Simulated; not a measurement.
## antiAuCu3-structured MgPa3

Method: PBEsol, scalar-relativistic; collinear spin; PAW, 420 eV, Γ-centred 8×8×8 mesh, 0.05 eV Gaussian smearing; PAW files: the program's generated set soft_2.

```
CELL_PARAMETERS angstrom
4.52269 0.00000 0.00000
0.00000 4.52269 0.00000
0.00000 0.00000 4.52269
ATOMIC_POSITIONS crystal
Pa 0.00000 0.50000 0.50000
Pa 0.50000 0.50000 0.00000
Pa 0.50000 0.00000 0.50000
Mg 0.00000 0.00000 0.00000
```

The cell came from substitution into a structure type; no database entry of this phase was matched, which doesn't show that none exists.

Magnetic state: non-magnetic, site spin moments none.

Cell and atoms are those of this level's equilibrium.

Path: Γ–X–M–Γ–R–X | R–M, with Γ = (0.000, 0.000, 0.000), X = (0.000, 0.500, 0.000), M = (0.500, 0.500, 0.000), R = (0.500, 0.500, 0.500) in reciprocal vectors of the calculation's cell.

Question: Is it a metal or an insulator, and if it has a gap, where are the band edges on this path?

Answer: A metal: bands cross the Fermi level.

Bands as a text map, energy in eV from the Fermi level (dashes), each leg drawn with the same width, + spin up, o spin down, # both:
```
  4.86 |        #   #   # #     #   #     # ##  ###  
  4.57 |   #     # # # #         #     # ##    #  ## 
  4.29 |    #  ########## ##      ## ####  #  #  ####
  4.00 |     ##    ## ## #  #  ## #####   # ##     ##
  3.71 |##### ## ##       #####      # #   # #  ###  
  3.43 |     #####      ##  # #      ## ####  #####  
  3.14 |          #        #     # #######  #####    
  2.86 |       ### # ## ###    ## # ###########    ##
  2.57 |     ##   #########     #########   #########
  2.29 |#############################################
  2.00 |############################ #######  #######
  1.71 |################  ###########################
  1.43 |     ##############     #####################
  1.14 |  ################### ######  ######   ######
  0.86 |####### ################ ########## #########
  0.57 |   #   #############    ## ##################
  0.29 |##########   ##  # ######### #######  #  ####
  0.00 |----#############-##---#-##----#####---#-####
 -0.29 |####  # ## ##   #   ### # ######### ######   
 -0.57 |    ####  # ## ## ##   ##  # # ### #  ###    
 -0.86 |      ###  ##### #            # # ##     ####
 -1.14 |    ##   ##########       #      ##        ##
 -1.43 |         # ### # ###   # ##   ##        # #  
 -1.71 |  ## ########   ####   ##      #####   ###   
 -2.00 |##### ###   #####  ##### # # ##  ###  ##   ##
 -2.29 |######     #        ### #  #####    ###      
 -2.57 |      #   ###### #        #     #           #
 -2.86 |     # ####     #        #       ###       # 
        Γ      X      M      Γ      R      XR       M
```

The calculation's cell holds 49 valence electrons, an odd number. Without magnetic order each band takes two, so one stays part-filled and the crystal must be a metal. (Only strong correlation, outside this picture, could make a Mott insulator of it.)

Scalar-relativistic only: spin–orbit splittings of the heavy atoms' levels are missing. The starting moments died out; a magnetic state reached from other starts isn't excluded.

Cost: the run behind this (4 atoms in its input, 2 SCF iterations) took 25 s of wall time on 4 threads (processor not recorded). The program was a development build.
